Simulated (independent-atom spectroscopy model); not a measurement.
X-ray reflectivity of Ti / MgO

Simulated: specular X-ray reflectivity by Parratt recursion with Névot-Croce roughness and Henke factors; no beam divergence or background; θ is the grazing angle of incidence, not 2θ. Photon energy 6930.3 eV; layers from the top.

```tsv
layer	density (g/cm³)	thickness (nm)	roughness of its top (nm)
Ti	4.43	16.4	0.63
MgO	3.58	substrate	0.93
```

(θ (°), log₁₀ R): (0.100, -0.03), (0.150, -0.05), (0.200, -0.07), (0.250, -0.10), (0.300, -0.18), (0.350, -0.53), (0.400, -0.95), (0.450, -1.46), (0.500, -1.78), (0.550, -1.87), (0.600, -2.00), (0.650, -2.24), (0.700, -2.52), (0.750, -2.71), (0.800, -2.77), (0.850, -2.82), (0.900, -2.94), (0.950, -3.14), (1.000, -3.34), (1.050, -3.46), (1.100, -3.49), (1.150, -3.54), (1.200, -3.65), (1.250, -3.82), (1.300, -3.99), (1.350, -4.08), (1.400, -4.12), (1.450, -4.18), (1.500, -4.28), (1.550, -4.42), (1.600, -4.56), (1.650, -4.66), (1.700, -4.72), (1.750, -4.78), (1.800, -4.87), (1.850, -4.99), (1.900, -5.12), (1.950, -5.23), (2.000, -5.30), (2.050, -5.36), (2.100, -5.45), (2.150, -5.57), (2.200, -5.69), (2.250, -5.79), (2.300, -5.88), (2.350, -5.96), (2.400, -6.05), (2.450, -6.15), (2.500, -6.27), (2.550, -6.38)

The reflectivity stays below one half from 0.35° on. Away from its ends the grid shows no minima deeper than 0.02 in log₁₀ R, and log₁₀ R is -6.4 at 2.55°.
